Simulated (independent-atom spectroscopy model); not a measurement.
Calculated: angle-resolved photoelectron peak ratio of a uniform film on a substrate, with effective attenuation lengths from TPP-2M inelastic mean free paths (nominal band gaps) corrected for elastic scattering by the single-scattering albedo, Dirac-Hartree-Slater cross sections, magic-angle geometry in the dipole approximation. Angles are from the surface normal. Film V (5.72 g/cm³) on Si (2.33 g/cm³), photon energy 5414.7 eV, peaks V 2s (film) and Si 1s (substrate).

Attenuation lengths: 6.19 nm for the film peak in the film, 4.79 nm for the substrate peak in the film and 6.42 nm in the substrate.

Task: The model is R = R∞·[1 − exp(−d/(L_f cos θ))]/exp(−d/(L_s cos θ)), with L_f and L_s the lengths of the film and substrate peaks in the film, and R∞ = 0.4743 the ratio of the two bulk signals. How thick is the film?

```tsv
emission angle (°)	film/substrate ratio
0	0.280
10	0.286
20	0.305
30	0.341
40	0.407
45	0.458
50	0.530
55	0.635
```

Result: d = 2.6 nm. At normal emission 1 − exp(−d/L_f) = 0.343 and exp(−d/L_s) = 0.581, which gives R ≈ 0.280.
